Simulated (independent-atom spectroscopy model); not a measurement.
## X-ray reflectivity of Ni / MoS₂ / Si

Simulated: specular X-ray reflectivity by Parratt recursion with Névot-Croce roughness and Henke factors; no beam divergence or background; θ is the grazing angle of incidence, not 2θ. Photon energy 10000 eV; layers from the top.

```tsv
layer	density (g/cm³)	thickness (nm)	roughness of its top (nm)
Ni	8.4	56.2	0.62
MoS₂	4.64	4.45	0.63
Si	2.33	substrate	0.94
```

```tsv
θ (°)	log₁₀ R
0.06	-0.02
0.07	-0.02
0.08	-0.02
0.09	-0.03
0.1	-0.03
0.11	-0.03
0.12	-0.04
0.13	-0.04
0.14	-0.04
0.15	-0.05
0.16	-0.05
0.17	-0.06
0.18	-0.06
0.19	-0.07
0.2	-0.07
0.21	-0.08
0.22	-0.09
0.23	-0.09
0.24	-0.10
0.25	-0.11
0.26	-0.12
0.27	-0.14
0.28	-0.15
0.29	-0.18
0.3	-0.21
0.31	-0.25
0.32	-0.33
0.33	-0.44
0.34	-0.58
0.35	-0.71
0.36	-0.81
0.37	-0.94
0.38	-1.04
0.39	-1.09
0.4	-1.18
0.41	-1.30
0.42	-1.35
0.43	-1.37
0.44	-1.45
0.45	-1.58
```

The reflectivity stays below one half from 0.32° on. Away from its ends the grid shows no minima deeper than 0.02 in log₁₀ R, and log₁₀ R is -1.6 at 0.45°.
